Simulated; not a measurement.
Given:

PbS:
```
PbS
1.0
    0.00000     2.95138     2.95138
    2.95138     0.00000     2.95138
    2.95138     2.95138     0.00000
S Pb
1 1
Direct
  0.00000   0.00000   0.00000
  0.50000   0.50000   0.50000
```

This is the PBEsol-relaxed structure.

Task: All from PBEsol in a plane-wave PAW code, unless another level is named. Estimate the electronic dielectric constant ε∞ (DFPT).

Result: 20.1.

Task: What about the Born charges (a third of the trace)?

Result: S -4.42, Pb +4.42 e.

Space group Fm-3m (rock salt). The PBEsol relaxation kept the symmetry of its start. Scalar-relativistic: spin–orbit coupling is off unless named, which matters more the heavier the elements.

Potentials: the later of the program's two PAW sets.
